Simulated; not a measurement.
In r²SCAN in a plane-wave PAW code, LiNbSe2 in the hexagonal phase (P6_3/mmc; Li on 2a, Nb on 2b, Se on 4f) relaxes to a = 3.524 Å, c = 13.557 Å. Li has 6 nearest neighbours from 2.67 Å (octahedral); Nb has 6 nearest neighbours from 2.62 Å (trigonal prismatic); Se has 6 nearest neighbours from 2.62 Å (trigonal prismatic). Against the elements it lies at -1.24 eV/atom, with no fitted shifts.

It is gapped at this level: 0.74 eV (indirect). The valence maximum lies at Γ and the conduction minimum on the K–Γ line, 46 % of the way from K (6 equivalent valleys). HSE06 on the same cell gives 1.01 eV. Gap from r²SCAN with spin–orbit coupling: 0.73 eV. The electron mass is 0.43, 0.57, 0.71 mₑ (principal values). The hole mass is 0.61, 0.61, 0.72 mₑ (principal values).

The bulk modulus is 70.2 GPa. Bader charges are Li +0.89, Nb +1.36, Se -1.12 e.

The first step of the workflow began from a Materials Project structure, measured or hypothetical; the Crystallography Open Database copy checked does not list it. Whether it is the stable phase at ambient conditions was not checked. The r²SCAN relaxation kept the symmetry of its start; its stability against distortions is not shown here. No spin polarisation was allowed. The references are the lowest solids computed at this level, not always the standard phases. Scalar-relativistic: spin–orbit coupling is off unless named, which matters more the heavier the elements.

Potentials: the later of the program's two PAW sets.
